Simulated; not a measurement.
Values for one crystal, relaxed and computed with PBEsol (plane waves, PAW); other levels are named.

- Volume per atom: 32.28 Å³
- Band gap: 3.63 eV (direct)
- Electronic dielectric constant ε∞ (DFPT): 2.78
- Hole effective mass with spin–orbit coupling, band 1 of 2 at the edge: 3.9 along [100], 2.8 along [110], 2.4 along [111] (mₑ)
- HSE06 gap on the PBEsol cell: 5.18 eV
- Conduction-band minimum: at Γ
- Hole effective mass with spin–orbit coupling, band 2 of 2 at the edge: 1.4 along [100], 1.7 along [110], 1.9 along [111] (mₑ)

Q: Which of these materials gives this?
A. CsI, CsCl type
B. Cs2KInCl6, Fm-3m (K on 4b, Cs on 8c, In on 4a, Cl on 24e)
C. CsGeI3, R3m (Cs on 3a, Ge on 3a, I on 9b)
D. MgTePb2O6, Fm-3m (Mg on 4a, Te on 4b, Pb on 8c, O on 24e)

A: B, Cs2KInCl6, Fm-3m (K on 4b, Cs on 8c, In on 4a, Cl on 24e)

The first step of the workflow began from a Materials Project structure, measured or hypothetical; the Crystallography Open Database copy checked does not list it. Whether it is the stable phase at ambient conditions was not checked. The cell was relaxed with PBEsol under the symmetry of its start; whether a distortion lowers the energy is not shown. Scalar-relativistic: spin–orbit coupling is off unless named, which matters more the heavier the elements.

Potentials: the later of the program's two PAW sets.
